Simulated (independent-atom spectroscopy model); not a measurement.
**X-ray reflectivity of Ni / C / In₂O₃ / TiN / Si**

Simulated: specular X-ray reflectivity by Parratt recursion with Névot-Croce roughness and Henke factors; no beam divergence or background; θ is the grazing angle of incidence, not 2θ. Photon energy 8047.8 eV; layers from the top.

```
layer  density (g/cm³)  thickness (nm)  roughness of its top (nm)
   Ni             8.37            11.8                       0.72
    C                2            24.7                       0.11
In₂O₃             6.96            3.16                       0.74
  TiN             4.82            23.2                       0.64
   Si             2.33       substrate                       0.71
```

| θ (°) | log₁₀ R |
| --- | --- |
| 0.07 | 0.00 |
| 0.09 | 0.00 |
| 0.11 | -0.01 |
| 0.13 | -0.01 |
| 0.15 | -0.01 |
| 0.17 | -0.01 |
| 0.19 | -0.01 |
| 0.21 | -0.01 |
| 0.23 | -0.02 |
| 0.25 | -0.02 |
| 0.27 | -0.02 |
| 0.29 | -0.03 |
| 0.31 | -0.07 |
| 0.33 | -0.09 |
| 0.35 | -0.09 |
| 0.37 | -0.10 |
| 0.39 | -0.15 |
| 0.41 | -0.39 |
| 0.43 | -0.57 |
| 0.45 | -0.64 |
| 0.47 | -0.74 |
| 0.49 | -0.86 |
| 0.51 | -1.41 |
| 0.53 | -2.08 |
| 0.55 | -1.64 |
| 0.57 | -1.78 |
| 0.59 | -1.95 |
| 0.61 | -2.19 |
| 0.63 | -1.80 |
| 0.65 | -1.33 |
| 0.67 | -1.26 |
| 0.69 | -1.51 |
| 0.71 | -1.98 |
| 0.73 | -2.27 |
| 0.75 | -2.39 |
| 0.77 | -2.24 |
| 0.79 | -2.08 |
| 0.81 | -2.23 |
| 0.83 | -2.66 |
| 0.85 | -2.74 |
| 0.87 | -2.68 |
| 0.89 | -2.76 |
| 0.91 | -2.81 |
| 0.93 | -3.06 |
| 0.95 | -2.99 |
| 0.97 | -2.42 |
| 0.99 | -2.22 |
| 1.01 | -2.32 |
| 1.03 | -2.62 |
| 1.05 | -2.86 |
| 1.07 | -3.01 |
| 1.09 | -3.25 |
| 1.11 | -3.16 |
| 1.13 | -3.02 |
| 1.15 | -3.17 |
| 1.17 | -3.56 |
| 1.19 | -3.90 |
| 1.21 | -3.98 |
| 1.23 | -3.74 |
| 1.25 | -3.55 |

The reflectivity stays below one half from 0.41° on. Away from its ends the grid shows 7 minima deeper than 0.02 in log₁₀ R, and log₁₀ R is -3.5 at 1.25°. Above the critical angle this step would barely resolve the fastest fringes.
